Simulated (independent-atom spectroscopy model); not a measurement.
Peak areas are calculated for a homogeneous solid (computed cross sections, dipole angular factors, TPP-2M paths, tabulated binding energies of the elements, no chemical shifts). The TPP-2M gap parameter is set to 0, which shortens the paths if the solid is an insulator. Listed are full shells bound by more than 14 eV, with kinetic energy above 150 eV and area above 1 % of the strongest (a doublet is listed only if both partners pass the cuts on binding and kinetic energy, and then whole if its stronger partner passes 1 %); Auger lines and the 2s levels of N, O and F are left out, and shallow levels are bands in real solids. Conditions: photon energy 1486.7 eV, 54.7° between source and analyser; density 6.253 g/cm³.

Problem. Every element of the compound shows at least one peak. Which elements are present, and in what ratio?

```
binding energy (eV)  relative intensity
               16.8                 3.1
               19.3                 1.5
               34.3                 1.6
               66.2                 9.5
               68.0                 4.9
               72.6                 3.5
              102.5                24.5
              105.3                17.0
              110.8                 5.7
              117.8                 4.8
              196.0                17.5
              205.8                 8.4
              274.7                 6.9
              836.0               100.0
              852.7                50.6
              853.0                67.9
              870.0                25.7
             1008.6                15.3
             1128.0                29.9
             1209.0                11.6
```

In this model the signal per atom, relative to the largest, is 1.00 for the peak at 836.0, 0.506 for the peak at 852.7, 0.0479 for the peak at 117.8.

Solution. LaAlNi. Assignments: 16.8 La 5p3/2, 19.3 La 5p1/2, 34.3 La 5s, 66.2 Ni 3p3/2, 68.0 Ni 3p1/2, 72.6 Al 2p, 102.5 La 4d5/2, 105.3 La 4d3/2, 110.8 Ni 3s, 117.8 Al 2s, 196.0 La 4p3/2, 205.8 La 4p1/2, 274.7 La 4s, 836.0 La 3d5/2, 852.7 Ni 2p3/2, 853.0 La 3d3/2, 870.0 Ni 2p1/2, 1008.6 Ni 2s, 1128.0 La 3p3/2, 1209.0 La 3p1/2. Intensity over signal per atom gives La 100.0/1.00 ≈ 100, Ni 50.6/0.506 ≈ 100, Al 4.8/0.0479 ≈ 100, in the ratio 1 : 1 : 1.
